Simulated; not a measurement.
A distorted cell of CdI2 (CdI2 type):

```yaml
crystal:
  lattice:
    - [4.24651, 0.00000, 0.00000]
    - [-2.12326, 3.67759, 0.00000]
    - [0.00000, 0.00000, 6.89622]
  atoms:
    - { symbol: Cd, position: [0.00000, 0.00000, 0.00000] }
    - { symbol: I, position: [0.29473, 0.63841, 0.23431] }
    - { symbol: I, position: [0.66667, 0.33333, 0.75062] }
```

All values below come from r2SCAN+rVV10 (plane waves to 500 eV, PAW, scalar-relativistic). k mesh 7×7×4 (Γ-centred), Fermi-Dirac smearing 0.05 eV. The energy includes the smearing's −TS. Compression counts positive. CdI2 was relaxed with its symmetry unable to fall. Spin-orbit coupling is left out, though I is heavy.

Question: What forces act on the atoms (eV/Å, Cartesian)?

Answer: 
| atom | Fx | Fy | Fz |
|---|---|---|---|
| Cd1 | -0.112 | -0.171 | -0.346 |
| I2 | 0.154 | 0.199 | 0.524 |
| I3 | -0.042 | -0.028 | -0.178 |

Question: Give the stress tensor in GPa and the pressure.

Answer: 
```
   0.80    -0.09     0.36
  -0.09     1.03     0.45
   0.36     0.45     1.44
```
The pressure, a third of the trace, is 1.09 GPa.

Question: In it atom 2 sits (-0.104, -0.104, -0.104) Å away from its relaxed site. What is its energy relative to the relaxed cell?

Answer: 42.5 meV/cell.

(For displaced atoms, the force is minus the slope of the energy, and its curvature is a force constant, which sets phonon frequencies.)
